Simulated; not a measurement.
SrZrO3:
```xyz
5
Lattice="4.1112 0.0000 0.0000 0.0000 4.1112 0.0000 0.0000 0.0000 4.1922" Properties=species:S:1:pos:R:3 pbc="T T T"
Sr     2.0556     2.0556     2.3222
Zr     0.0000     0.0000     0.0170
O      0.0000     0.0000     2.0205
O      2.0556     0.0000     3.9910
O      0.0000     2.0556     3.9910
```

x, y and z are the axes in which the lattice vectors are written.

Question: Give the high-frequency dielectric tensor and the Born effective charge tensors of the independent atoms from DFPT, DFT-PBEsol with PAW potentials.

Answer: 
ε∞:
```
4.58  0.00  0.00
0.00  4.58  0.00
0.00  0.00  4.48
```
Z* of atom 1 (Sr), rows: field, columns: displacement, in e:
```
2.58  0.00  0.00
0.00  2.58  0.00
0.00  0.00  2.45
```
Z* of atom 2 (Zr), rows: field, columns: displacement, in e:
```
5.83  0.00  0.00
0.00  5.83  0.00
0.00  0.00  5.64
```
Z* of atom 3 (O), rows: field, columns: displacement, in e:
```
-1.77   0.00   0.00
 0.00  -1.77   0.00
 0.00   0.00  -4.57
```
Z* of atom 4 (O), rows: field, columns: displacement, in e:
```
-4.74   0.00   0.00
 0.00  -1.90   0.00
 0.00   0.00  -1.76
```

Space group P4mm. The workflow started from a Materials Project entry (that database holds measured and hypothetical structures alike); the Crystallography Open Database copy checked does not list it. COD files the formula under space group No. 62, 63, 221, so this cell is another polymorph or a model. Whether it is the stable phase at ambient conditions was not checked. The PBEsol relaxation kept the symmetry of its start. At this level the phase is dynamically unstable (imaginary phonons). The run is not spin-polarised. Spin–orbit coupling is left out wherever it is not named.

Potentials: the later of the program's two PAW sets.
